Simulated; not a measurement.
Data:

YbGe2:
```
YbGe2
1.0
   -1.77773     1.77773     5.09331
    1.77773    -1.77773     5.09331
    1.77773     1.77773    -5.09331
Yb Ge
1 2
Direct
  0.00000   0.00000   0.00000
  0.30426   0.30426   0.00000
  0.69574   0.69574   0.00000
```

This is the PBE-relaxed structure.

### Question
All from PBE (plane waves, PAW), unless another level is named. Estimate the electronic character.

### Answer
metallic (no gap).

### Question
And the density of states at the Fermi level?

### Answer
0.81 states/eV per atom (mean over ±0.08 eV).

### Question
Give the formation energy from the elements (no fitted shifts).

### Answer
-31 kJ/mol of atoms.

Space group I4/mmm (MoSi2 or CaC2 type). The cell is a constructed one: a structure type filled with these elements; neither database checked (COD, Materials Project) lists it. Whether it is the stable phase at ambient conditions was not checked. The cell was relaxed with PBE under the symmetry of its start; whether a distortion lowers the energy is not shown. The workflow began spin-polarised and lost its moments. The 4f shell is in the valence. No Hubbard U is applied. The references are the lowest solids computed at this level, not always the standard phases. Spin–orbit coupling is left out wherever it is not named.

Potentials: the later of the program's two PAW sets.
